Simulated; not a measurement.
FeS2 (marcasite type, space group Pnnm)

```xyz
6
Lattice="4.3675 0.0000 0.0000 0.0000 5.3331 0.0000 0.0000 0.0000 3.3444" Properties=species:S:1:pos:R:3 pbc="T T T"
Fe     2.1837     2.6666     1.6722
Fe     0.0000     0.0000     0.0000
S      3.0886     4.6634     1.6722
S      0.9048     3.3363     0.0000
S      3.4626     1.9969     0.0000
S      1.2789     0.6697     1.6722
```

The slice is a (-1 1 0) plane (indices of the conventional cell) through the point (0.707, 0.874, 0.500) (fractional), spanned by u = [001] and v = [110] in vectors of this cell: u (3.34 Å) and v (6.89 Å, at 90° to u). It covers one period; positions are fractions (u, v).

The numbers are results of PBEsol (plane waves to 420 eV, PAW, scalar-relativistic), not measurements. k mesh 8×6×10. Near the nuclei the fields are pseudised (PAW); where an atom keeps semicore shells as valence, they peak there. FeS2 is run without spin polarisation. FeS2 was relaxed with its symmetry unable to fall. Relaxed FeS2 has the space group of a phase filed in the COD or a table of measured cells, and wasn't matched to it further.

### Question
Predict the map of the electron localisation function (ELF) on the slice.

### Answer
```
v \ u  0.00  0.12  0.25  0.38  0.50  0.62  0.75  0.88
-----  ----  ----  ----  ----  ----  ----  ----  ----
0.88   0.88  0.81  0.51  0.12  0.04  0.12  0.51  0.81
0.75   0.39  0.22  0.23  0.50  0.52  0.50  0.23  0.22
0.62   0.37  0.17  0.39  0.78  0.75  0.78  0.39  0.17
0.50   0.35  0.25  0.14  0.13  0.15  0.13  0.14  0.25
0.38   0.45  0.39  0.23  0.22  0.26  0.22  0.23  0.39
0.25   0.14  0.18  0.19  0.22  0.24  0.22  0.19  0.18
0.12   0.75  0.78  0.39  0.17  0.37  0.17  0.39  0.78
0.00      x  0.53  0.87  0.51  0.18  0.51  0.87  0.53
```

Values: electron localisation function (ELF). Points within 0.4 Å of a nucleus are blanked (x), as the pseudised field means little there.
